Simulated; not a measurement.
Theory: DFT PBE, scalar-relativistic, plane waves, PAW. All cells share a 420 eV cutoff and Γ-centred k meshes spaced at most about 0.3 Å⁻¹ (about 0.25 or finer for metals, 2π included). No spin polarisation.

Temperature and zero-point effects are left out.

Two relaxed structures of Y2SbAs:

A.

```
Y Sb As
1.0
     4.76497    0.00000    0.00000
     0.00000    4.76497    0.00000
     0.00000    0.00000    6.62789
Y Sb As
2 1 1
Direct
  0.00000 0.50000 0.22647
  0.50000 0.00000 0.77353
  0.50000 0.50000 0.50000
  0.00000 0.00000 0.00000
```

B.

```
Y Sb As
1.0
     5.18902    0.00000    0.00000
    -2.59451    4.49383    0.00000
     0.00000    0.00000    5.58055
Y Sb As
2 1 1
Direct
  0.33333 0.66667 0.50000
  0.66667 0.33333 0.50000
  0.00000 0.00000 0.00000
  0.00000 0.00000 0.50000
```

Task: Which is lower in energy, and by how much?

Result: A is lower, by 1.00 eV/atom. A has Sb and As ordered on zinc blende sites, space group P-4m2 (No. 115), 37.6 Å³/atom and a gap of 1.17 eV on its mesh; B has space group P6/mmm (No. 191), 32.5 Å³/atom and no gap. Counting As or Sb atoms around Y (for each partner element, those within 1.25 times its shortest distance or 1.15 times the sum of covalent radii, where it is the nearest in units of that sum or under 1.3; a plus sign parts groups by distance over the sum of covalent radii), A has Y 4 and B has Y 3+6. The lower one is the more open, so pressure narrows the difference. Both come from invented guesses.

These runs have no spin–orbit coupling, which can matter for Sb. Kohn–Sham gaps at this level usually fall short of measured ones. The missing spin–orbit coupling can work the other way here. Cells relaxed within their symmetry can be saddle points.
